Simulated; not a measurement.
CeN:
```
CeN
1.0
    0.00000     2.49464     2.49464
    2.49464     0.00000     2.49464
    2.49464     2.49464     0.00000
Ce N
1 1
Direct
  0.00000   0.00000   0.00000
  0.50000   0.50000   0.50000
```

A property workflow with PBEsol (plane waves, PAW), all on one shared machine, so costs are rough. They are CPU times relative to one bare SCF run on the 14×14×14 mesh, and much of their spread comes from the meshes listed.

```tsv
step	k-mesh, cutoff	relative cost
first relaxation (coarse mesh)	8×8×8, 420 eV	?
final relaxation	14×14×14, 420 eV	?
SCF, bands and DOS	14×14×14, 420 eV	3
SCF and bands with spin–orbit coupling	10×10×10, 420 eV	5
elastic tensor (finite strains)	25×25×25, 420 eV	?
Bader charges	14×14×14, 420 eV	4
six volumes for the equation of state	14×14×14, 420 eV	6
```

Q: Estimate the withheld costs.

A: 
- first relaxation (coarse mesh), relative cost: 8
- elastic tensor (finite strains), relative cost: 80
- final relaxation, relative cost: 10

Two routes to the bulk modulus. The equation of state gives 168 GPa at cost 6; the elastic tensor gives K_Reuss = 166 GPa at cost 80, with the shear constants besides. The equation of state is cheaper, in part as the elastic run took a denser mesh. The moduli differ by 1.2 %.

Space group Fm-3m (rock salt). The workflow started from an entry of the Crystallography Open Database (COD). Its standing as an ambient phase is unchecked. Symmetry was held in the PBEsol relaxation; its stability against distortions is not shown here. The workflow began spin-polarised and lost its moments. The cell computed holds one magnetic atom, so no antiferromagnetic order was within reach. The 4f shell is in the valence. No Hubbard U is applied. As this level gives no gap, shear constants depend on the k-mesh and smearing (Fermi–Dirac, 0.1 eV here). Scalar-relativistic: spin–orbit coupling is off unless named, which matters more the heavier the elements.

Potentials: the later of the program's two PAW sets.
